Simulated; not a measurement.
SrZrO3 (cubic perovskite, space group No. 221), plane-wave PAW PBE, all energies at zero smearing, with the estimated change up to a 700 eV cutoff added, with one set of potentials and settings (totals compare only within such a set). Cell of 5 atoms (1 Sr, 1 Zr, 3 O): -9426.540 eV.

```csv
element,reference phase,E (eV/atom)
Sr,"C2/m, 3 atoms in the cell",-3544.2201
Zr,"P6_3/mmc, 2 atoms in the cell",-4183.8362
O,"C2/m, 4 atoms in the cell, spin-polarised",-565.0000
```

Formation energy per atom, worked out: (-9426.540 − 1×(-3544.2201) − 1×(-4183.8362) − 3×(-565.0000))/5 = -0.697 eV/atom (-67 kJ per mol of atoms), at 0 K, without zero-point energy or fitted corrections.

Space group Pm-3m (cubic perovskite). The workflow started from an entry of the Crystallography Open Database (COD), which files this formula under 3 space groups. Its standing as an ambient phase is unchecked. The cell was relaxed with PBE under the symmetry of its start; whether a distortion lowers the energy is not shown. The run is not spin-polarised. The volume lies over 15 % above that of the usual cell of this phase: another minimum, or an error of the functional. The references are the lowest solids computed at this level, not always the standard phases (solids in place of the gases).

Potentials: the later of the program's two PAW sets.
